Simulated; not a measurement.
An input:

Input:
```yaml
crystal:
  lattice:
    - [0.0, 2.5888602317, 2.5888602317]
    - [2.5888602317, 0.0, 2.5888602317]
    - [2.5888602317, 2.5888602317, 0.0]
  atoms:
    - { symbol: Be, position: [0.5, 0.5, 0.5] }
    - { symbol: Se, position: [0.25, 0.25, 0.25] }
kpoints:
  mp_grid: { grid: [9, 9, 9] }
basis: { xc_grid: 2 }
hamiltonian:
  xc: pbe
  pseudopotentials: { kind: paw }
scf:
  occupations: { method: gaussian, width: 0.01 }
relax:
  f_tol: 0.01
  max_steps: 60
  cell: { stress_tol: 0.015 }
output: { eigenvalues: true }
```

Question: How many symmetry operations and irreducible k-points will the run report?

Answer: 24 operations, 35 of 729 k-points.

Question: With a cutoff of 420 eV, how many plane waves at Γ?

Answer: 645.

It took around 6 core-seconds (rough) on shared server cores.

Space group F-43m (zinc blende). The cell was relaxed with PBE under the symmetry of its start.

Potentials: the later of the program's two PAW sets.

The program is a plane-wave DFT code.
